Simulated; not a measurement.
**Co, first-principles data**

Co:
```
Co
1.0
    0.00000     3.20701     3.20701
    3.20701     0.00000     3.20701
    3.20701     3.20701     0.00000
Co
6
Direct
  0.75000   0.75000   0.75000
  0.50000   0.50000   0.50000
  0.12500   0.12500   0.62500
  0.12500   0.62500   0.12500
  0.12500   0.12500   0.12500
  0.62500   0.12500   0.12500
```
The run started spin-polarised and ended ferromagnetic.

Space group Fd-3m (No. 227); conventional cell a = 6.414 Å, b = 6.414 Å, c = 6.414 Å, α = 90.00°, β = 90.00°, γ = 90.00°.

Method: plane-wave PAW PBEsol. The cell and atoms are relaxed at this level. Other levels are named where they apply.

### Cell and energy

```yaml
volume_per_atom: 10.99 Å³
density: 8.90 g/cm³
```

### Electronic structure

```yaml
electronic_character: metallic (no gap)
Density of states at the Fermi level: 1.2 states/eV per atom (mean over ±0.08 eV)
```

### Magnetism

```yaml
magnetic_order: ferromagnetic
net_moment: 1.72 μB per atom
```

### Mechanics

```yaml
Bulk modulus (Birch–Murnaghan fit): 213 GPa
Pressure derivative B′: 3.6
```

The workflow started from a Materials Project entry (that database holds measured and hypothetical structures alike); the Crystallography Open Database copy checked does not list it. It is not the phase usual at ambient conditions (space group No. 194). The PBEsol relaxation kept the symmetry of its start; whether a distortion lowers the energy is not shown. Spin order of the final state: ferromagnetic, chosen from 4 collinear starts compared on coarse meshes (ties went to the first, and starts can fall back to one state), not a proven ground state.

Potentials: the later of the program's two PAW sets.
